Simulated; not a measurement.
BaO2:
```xyz
3
Lattice="-1.9177 1.9177 3.4613 1.9177 -1.9177 3.4613 1.9177 1.9177 -3.4613" Properties=species:S:1:pos:R:3 pbc="T T T"
Ba     0.0000     0.0000     0.0000
O      0.0000     0.0000     4.2071
O      0.0000     0.0000     2.7155
```

Relaxed with PBE. Special points in fractions of this cell's reciprocal vectors: Γ (0.000, 0.000, 0.000); X (0.000, 0.000, 0.500); P (0.250, 0.250, 0.250); N (0.000, 0.500, 0.000); M (0.500, 0.500, -0.500); S (0.327, 0.673, -0.327); S0 (-0.327, 0.327, 0.327); R (-0.153, 0.153, 0.500); G (0.500, 0.500, -0.153).

Question: List the band energies nearest the valence-band maximum at these points for PBE (plane waves, PAW).

Answer: In eV from the valence-band maximum; about four levels below and three above (degenerate sets whole), none deeper than 8.9 eV; points with the same levels are listed once.

```csv
k,below,above
Γ,-3.45 -3.45 -1.05 -1.05,3.37 4.62 4.98
X,-3.20 -3.10 -2.11 -0.25,4.67 6.23 6.51
P,-3.22 -3.22 -1.13 -1.13,3.48 6.36 6.36
N,-4.60 -4.45 -0.46 -0.34,3.08 4.99 5.97
M,-3.46 -3.46 0.00 0.00,2.31 4.14 5.82
S,-4.32 -4.21 -0.29 -0.19,4.30 4.54 5.55
R,-3.90 -3.28 -1.47 -0.20,4.53 5.88 6.55
```

Space group I4/mmm (MoSi2 or CaC2 type). The workflow started from an entry of the Crystallography Open Database (COD). Its standing as an ambient phase is unchecked. The PBE relaxation kept the symmetry of its start; its stability against distortions is not shown here. Spin–orbit coupling is left out wherever it is not named.

Potentials: the later of the program's two PAW sets.
